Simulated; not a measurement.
**Is this La4ZrO stable against decomposition?**

These are results of DFT PBE, scalar-relativistic, plane waves, PAW, not measurements. Settings: cutoff 420 eV, Γ-centred meshes spaced at most about 0.3 Å⁻¹, and about 0.25 Å⁻¹ or finer for metals (2π included), Gaussian smearing. Spin is collinear in cells that carry moments; the others ran without spin or lost their moments.

Energies over the elements count from the elements' standard structures at the same level (O₂ as a molecule), with no fitted energy shifts.

All energies are static (0 K, no zero-point motion). Another magnetic order may lie lower.

The competitors are the elements and 10 reference phases of this chemical system (from databases or known types, among them La2O3, La2Zr2O7, LaO, LaO2, Zr2O, Zr3O, Zr4O, ZrO), relaxed at the same level; other known phases may be missing.

The candidate was reached from: YbCdCu4 type (F-43m).

```
CELL_PARAMETERS angstrom
0.00000 4.48283 4.48283
4.48283 0.00000 4.48283
4.48283 4.48283 0.00000
ATOMIC_POSITIONS crystal
La 0.37655 0.37655 0.37655
La 0.87034 0.37655 0.37655
La 0.37655 0.37655 0.87034
La 0.37655 0.87034 0.37655
Zr 0.75000 0.75000 0.75000
O 0.00000 0.00000 0.00000
```

The lowest competing mixture at this composition:

```json
{"phase": "La", "space group": "-", "source": "element", "share of atoms": "0.5556", "ΔE_f (eV/atom)": "0.000"}
{"phase": "Zr", "space group": "-", "source": "element", "share of atoms": "0.1667", "ΔE_f (eV/atom)": "-0.0009"}
{"phase": "La2O3", "space group": "Ia-3 (No. 206)", "source": "COD", "share of atoms": "0.2778", "ΔE_f (eV/atom)": "-3.419"}
```

The lowest database cell of Zr (-0.0009) lies slightly below the reference, hence the non-zero entry.

Question: What are the hull's energy here, the candidate's formation energy and its margin?

Answer: The hull lies at -0.950 eV/atom, the weighted sum of the last column. The candidate has 0.681 eV/atom, which is 1.63 eV/atom above it. The candidate matches no cell in the subsets of the Crystallography Open Database and the Materials Project at hand. The margin is far too high for a likely synthesis. It carries parallel moments up to 0.6 μB.
